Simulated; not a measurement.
input.yaml:

```yaml
crystal:
  lattice:
    - [3.7513356863, 0.0, 0.0]
    - [-1.8756678432, 3.2487520025, 0.0]
    - [0.0, 0.0, 5.3913950543]
  atoms:
    - { symbol: Ra, position: [0.0, 0.0, 0.0] }
    - { symbol: B, position: [0.3333333333, 0.6666666667, 0.5] }
    - { symbol: B, position: [0.6666666667, 0.3333333333, 0.5] }
basis:
  ecutwfc: 600
  ecutrho_ratio: 5
kpoints:
  mp_grid: { grid: [10, 10, 6] }
  band_path:
    path:
      - [[0.0, 0.0, 0.0], [0.5, 0.0, 0.0], [0.33333333, 0.33333333, 0.0], [0.0, 0.0, 0.0], [0.0, 0.0, 0.5], [0.5, 0.0, 0.5], [0.33333333, 0.33333333, 0.5], [0.0, 0.0, 0.5]]
      - [[0.5, 0.0, 0.5], [0.5, 0.0, 0.0]]
      - [[0.33333333, 0.33333333, 0.5], [0.33333333, 0.33333333, 0.0]]
    npoints: 14
hamiltonian:
  xc: r2scan
scf:
  occupations: { method: gaussian, width: 0.05 }
output:
  forces: true
  stress: true
  eigenvalues: true
  populations: true
  dos: { projected: true, de: 0.02, nscf_kmesh: { grid: [15, 15, 9] } }
  bader: true
```

The start was a prototype's sites filled with these elements, not a measured cell.

Task: Predict the main results.

Result: Pressure -13.0 GPa, gap on the mesh zero (metallic) (r²SCAN, scalar-relativistic).

The output:

```
Pseudopotentials: kind: paw
Pseudopotential: Ra, paw, valence charge 20, recommended cutoff 540 eV (normal), Ra.paw
Pseudopotential: B, paw, valence charge 3, recommended cutoff 500 eV (meta_gga), B.paw
Crystal: 3 atoms, lattice volume = 65.706 Å³
Basis set: ecut = 600 eV, 2163 PW (Γ), exchange–correlation on 144×144×200 points (64 copies of the dense FFT grid, shifted against one another)
Bands: 17, of which v1, the nominal top of the filled ones, is band 13 counted from 1 (12 counted from 0)
Symmetry: 24 space group operations
Space group: P6/mmm (ITA 191), of the structure as read, at distance tolerance 4.0e-5 Å
k-points: 56 of 600
Initial density: superposition of atomic densities (chi_scale 0.1, normalization cell, long waves kept (reshape's long-wave potential 0.01 eV rms))
Initial wavefunctions: pseudopotential atomic-orbital guess
Functional: x = r2scan, c = r2scan; τ floored in thin density (d = 2e-4 eV/Å³)
iter 1 solved again at ethr=9.67e-4 eV; its pass at ethr=3.10e-3 eV (dr2=2.51e-1 eV) is discarded
```

```
SCF iter   1: F=—  HF=-15677.714398 eV  |F-HF|=—  |Δ(HF+E_count)|=         —  Δρ=2.31e-2  dr2=2.48e-1  dr2_τ=5.93e-2
SCF iter   2: F=—  HF=-15677.885667 eV  |F-HF|=—  |Δ(HF+E_count)|=   1.71e-1  Δρ=1.49e-2  dr2=1.35e-1  dr2_τ=1.61e-3
SCF iter   3: F=—  HF=-15677.919562 eV  |F-HF|=—  |Δ(HF+E_count)|=   3.39e-2  Δρ=2.28e-3  dr2=5.93e-3  dr2_τ=5.91e-4
SCF iter   4: F=—  HF=-15677.920379 eV  |F-HF|=—  |Δ(HF+E_count)|=   8.17e-4  Δρ=8.04e-4  dr2=4.73e-4  dr2_τ=7.25e-6
SCF iter   5: F=—  HF=-15677.920610 eV  |F-HF|=—  |Δ(HF+E_count)|=   2.31e-4  Δρ=1.53e-4  dr2=2.20e-5  dr2_τ=2.37e-7
SCF iter   6: F=—  HF=-15677.920622 eV  |F-HF|=—  |Δ(HF+E_count)|=   1.15e-5  Δρ=2.16e-5  dr2=2.42e-7  dr2_τ=5.87e-9
SCF iter   7: F=-15677.920622 eV  HF=-15677.920622 eV  |F-HF|=4.37e-9  |Δ(HF+E_count)|=   2.68e-7  Δρ=4.41e-6  dr2=9.86e-9  dr2_τ=5.75e-10
```

```
SCF 1 converged in 7 iterations: F = -15677.920622 eV  dr2 = 9.86e-9
NSCF: frozen V_eff on 129 k-points
NSCF: frozen V_eff on 135 k-points
SCF converged after 7 iterations
Free energy (F): -15677.920622 eV
E sigma→0 (E₀):  -15677.920158 eV
Entropy (-TS):   -0.000928 eV (-0.309 meV/atom)
Fermi energy:    9.728303 eV
--- Per-component energies (eV) ---
  E_band       = -567.572636
  E_kinetic    = 401.842909
  E_local      = -3111.987014  (includes V_loc(G=0)·N_el)
  E_nonlocal   = 505.996116
  E_hartree    = 1171.833753
  E_xc         = -642.601040
  E_vxc        = -291.956994  (∫ρ·V_xc dr)
  E_paw        = -11609.393880  (= ΣΔE_a)
  E_vpaw       = -432.157402  (= ΣTr[D̂ρ^β])
  E_aug_tail   = 0.000226  (compensation charges beyond the density's cutoff)
  E_vtau       = 17.021193  (kinetic-family band-sum trace: ∫τ·v_τ [+ j·A + Jᵃ·Aᵃ] dr)
  E_ewald      = -2393.949831
  E_core_change = 0.339066  (= ΣΔE_core)
  E_smearing   = -0.000928  (= −TS)
--- Forces (eV/Å), atoms counted from 1 ---
  atom   1  Ra     0.00000000     0.00000000     0.00000000
  atom   2  B      0.00000000     0.00000000     0.00000000
  atom   3  B      0.00000000     0.00000000     0.00000000
--- Stress (GPa, compression-positive) ---
      -12.982175       0.000000       0.000000
        0.000000     -12.982175       0.000000
        0.000000       0.000000     -13.021697
  P = ⅓ Tr σ = -12.9953 GPa (-129.953 kbar)
--- Löwdin populations: 3 sites ---
  site symbol       q [e]
     0     Ra     18.3262
     1      B      3.6533
     2      B      3.6533
--- Bader charges: 3 sites ---
  site symbol  charge [e]  shift [e]
     0     Ra      1.1450     0.0000
     1      B     -0.5725     0.0000
     2      B     -0.5725     0.0000
  estimated error of the sums over rays = 2.6e-4 e
```

Total energies depend on the potentials used, so only differences within one code and one set of settings carry meaning.

These numbers lack spin–orbit coupling.

Time and hardware: the r2SCAN single point behind this (3 atoms in its input) took 33 s (wall time) on 4 threads (processor not recorded). The program was a development build.
